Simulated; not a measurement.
Relaxed candidate structures of RbAlF4:

A. I4₁/amd, origin choice 1 (No. 141), tI24, AFLOW prototype A4BC_tI24_141_h_b_a (as in ZrSiO4); a = 8.0336 Å, b = 8.0336 Å, c = 7.3446 Å, α = 90.00°, β = 90.00°, γ = 90.00°; F 16h (0.333, 0.000, 0.112); Al 4b (0.000, 0.000, 0.500); Rb 4a (0.000, 0.000, 0.000); non-magnetic

B. P4/mbm (No. 127), tP12; a = b = 5.112 Å, c = 6.288 Å, α = β = γ = 90.00°; Rb 2c (0.000, 0.500, 0.500); Al 2a (0.000, 0.000, 0.000); F 4e (0.000, 0.000, 0.280); F 4g (0.295, 0.205, 0.000); non-magnetic

Q: Rank these by energy per atom (lowest first), as r2SCAN (plane waves to 500 eV, PAW, scalar-relativistic) gives it.

A: B (reference, the lowest among the structures calculated here), A (+0.103 eV/atom)

Q: Give each candidate's band gap.

A: No candidate is metallic. A: 7.79 eV (no spin-orbit coupling); B: 8.19 eV (no spin-orbit coupling).

Each run could gain symmetry but not lose that of its start, so entries can be saddle points. From databases, or of a type measured for this composition: P4/mbm, tP12, non-magnetic; the others are generated cells (placed on structure types, drawn at random, substituted or restacked) that were not matched to a known phase here. Each structure is listed in the lowest spin state found for it. Energies are at zero temperature and pressure, without zero-point motion. No spin polarisation in the result. Gaps of cells over 8 atoms come from the SCF mesh and high-symmetry points alone.
